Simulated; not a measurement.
This cell of RuSi (CsCl type) is off equilibrium:

```
RuSi
1.0
    5.78688     0.00000     0.00000
    2.89344     2.89344     0.00000
    0.00000     0.00000     2.89344
Si Ru
2 2
Direct
  0.00000   0.50000   0.50000
  0.50000   0.50000   0.50000
  0.00000   0.00000   0.93549
  0.50000   0.00000   0.06451
```

Level of theory: LDA (plane waves to 420 eV, PAW, scalar-relativistic). k mesh 16×16×16 (Γ-centred), Fermi-Dirac smearing 0.05 eV. Stress and pressure are positive under compression. With partly filled bands, energies and forces of such displacements shift with the k mesh and the smearing. RuSi is run without spin polarisation. RuSi was relaxed with its symmetry unable to fall. This structure of RuSi comes from the Materials Project and wasn't matched to a measured cell, so whether it has been observed is unchecked; the measured ambient cells at hand have space group No. 198.

Question: What forces act on the atoms (eV/Å, Cartesian)?

Answer: 
```csv
atom,Fx,Fy,Fz
Si1,0.000,0.000,0.000
Si2,0.000,0.000,0.000
Ru3,0.000,0.000,1.624
Ru4,0.000,0.000,-1.624
```

Question: What is the stress tensor (GPa)?

Answer: 
```
    3.0      0.0      0.0
    0.0      3.0      0.0
    0.0      0.0      5.9
```
The pressure, a third of the trace, is 4.0 GPa.

(For displaced atoms, the force is minus the slope of the energy, and its curvature is a force constant, which sets phonon frequencies.)
